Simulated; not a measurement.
Sr2Sb:
```
CELL_PARAMETERS angstrom
     -2.52736     2.52736     8.91940
      2.52736    -2.52736     8.91940
      2.52736     2.52736    -8.91940
ATOMIC_POSITIONS crystal
  Sr 0.50000 0.00000 0.50000
  Sr 0.00000 0.50000 0.50000
  Sr 0.32189 0.32189 0.00000
  Sr 0.67811 0.67811 0.00000
  Sb 0.13469 0.13469 0.00000
  Sb 0.86531 0.86531 0.00000
```

Relaxed with PBE. Special points in fractions of this cell's reciprocal vectors: Γ (0.000, 0.000, 0.000); X (0.000, 0.000, 0.500); P (0.250, 0.250, 0.250); N (0.000, 0.500, 0.000); M (0.500, 0.500, -0.500); S (0.270, 0.730, -0.270); S0 (-0.270, 0.270, 0.270); R (-0.040, 0.040, 0.500); G (0.500, 0.500, -0.040).

### Question
List the band energies nearest the Fermi level at these points for plane-wave PAW PBE.

### Answer
In eV from the Fermi level; about four levels below and three above (degenerate sets whole), none deeper than 8.9 eV; points with the same levels are listed once.

```tsv
k	below	above
Γ	-1.64 -1.51 -1.18 -1.18	0.42 0.78 0.89
X	-2.10 -2.06 -2.06 -0.30	0.05 0.15 0.86
P	-2.16 -2.16 -2.11 -2.05 -0.31	0.17 0.33 0.33
N	-1.79 -1.74 -1.53 -0.41	0.83 1.00 1.57
M	-1.68 -1.68 -1.36 -1.19 -1.19	0.09 0.92 0.93
S	-1.75 -1.70 -1.53 -0.43	0.86 0.91 1.64
R	-2.07 -2.05 -2.01 -0.26	0.07 0.16 0.88
```

Space group I4/mmm. The workflow started from an entry of the Crystallography Open Database (COD). Its standing as an ambient phase is unchecked. Symmetry was held in the PBE relaxation; its stability against distortions is not shown here. Spin–orbit coupling is left out wherever it is not named.

Potentials: the later of the program's two PAW sets.
